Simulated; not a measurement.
The relaxed structure here is a generated cell of TiC: the first start was made by placing the elements on the sites of a structure type, and the end was not matched to a known phase here, so it may be hypothetical. Known forms of TiC include space group No. 225.

The end point of a relaxation of TiC. Space group P6₃/mmc (No. 194), NiAs type. Calculation: r2SCAN (plane waves to 500 eV, PAW, scalar-relativistic).

```xyz
4
Lattice="3.0409 0.0000 0.0000 -1.5205 2.6335 0.0000 0.0000 0.0000 5.3594" Properties=species:S:1:pos:R:3 pbc="T T T"
C      1.5205     0.8778     1.3398
C      0.0000     1.7557     4.0195
Ti     0.0000     0.0000     0.0000
Ti     0.0000     0.0000     2.6797
```

For TiC, the volume per atom comes out as 10.73 Å³ and the band gap is no gap (metallic). The density of states at the Fermi level is about 0.23 states/eV/atom (0.05 eV Fermi–Dirac broadening, 18×18×9 k-mesh). The shortest distances is C–Ti 2.21 Å; Ti–Ti 2.68 Å; C–C 3.04 Å and the k-mesh is 18×18×9.

Band energies at high-symmetry points (eV from the Fermi level; labels of this space group; no spin-orbit coupling), from −5 eV up to 1.0 eV:

```tsv
point	energies
Γ	-2.37 -2.37 -1.07
M	-3.63 -2.62 -2.50 -1.51 -0.91 0.41
K	-4.15 -4.15 -3.92 -2.64 -2.64 -0.65
A	-2.99 -2.99 -1.25 -1.25 -1.25 -1.25
L	-4.64 -4.64 -2.17 -2.17 -1.52 -1.52 0.81 0.81
H	-4.12 -4.12 -2.67 -2.67 -2.39 -2.39
```

No spin polarisation in the result.

The run could not lose the symmetry of its start: the end is stationary, and may be a saddle point rather than a minimum.

It was reached from a disturbed copy of a Pmma (No. 51) cell, against which it lies -0.41 eV/atom.
